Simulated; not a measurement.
### Question
Each is relaxed and computed with LDA in a plane-wave PAW code. Which is the only one with a gap?
A. InGaAs2, R3m (In on 3a, Ga on 3a, As on 3a, As on 3a)
B. MoSe2, R3m (Mo on 3a, Se on 3a, Se on 3a)
C. Mo2C, P-3m1 (Mo on 2d, C on 1b)
D. Ge2Mo, MoSi2 or CaC2 type

### Answer
B, MoSe2, R3m (Mo on 3a, Se on 3a, Se on 3a). MoSe2: gap 0.73 eV (indirect); Ge2Mo: metal; Mo2C: metal; InGaAs2: metal in LDA, which underestimates gaps and can close small ones (real indium gallium arsenide is a semiconductor). Not the usual ambient phase: MoSe2, R3m (Mo on 3a, Se on 3a, Se on 3a). Standing as an ambient phase not checked: Ge2Mo, MoSi2 or CaC2 type; Mo2C, P-3m1 (Mo on 2d, C on 1b); InGaAs2, R3m (In on 3a, Ga on 3a, As on 3a, As on 3a). Weakly bound layers, chains or molecules computed without a dispersion correction, so cells and soft constants are ill determined: MoSe2, R3m (Mo on 3a, Se on 3a, Se on 3a). Perhaps ordered models of mixed-site phases: InGaAs2, R3m (In on 3a, Ga on 3a, As on 3a, As on 3a). All cells were relaxed under the symmetry of their starts (and spin orders); stability against distortions was not tested throughout. Rows with no word on spin ran without spin polarisation. Spin–orbit coupling is left out wherever it is not named.

Potentials: the later of the program's two PAW sets.
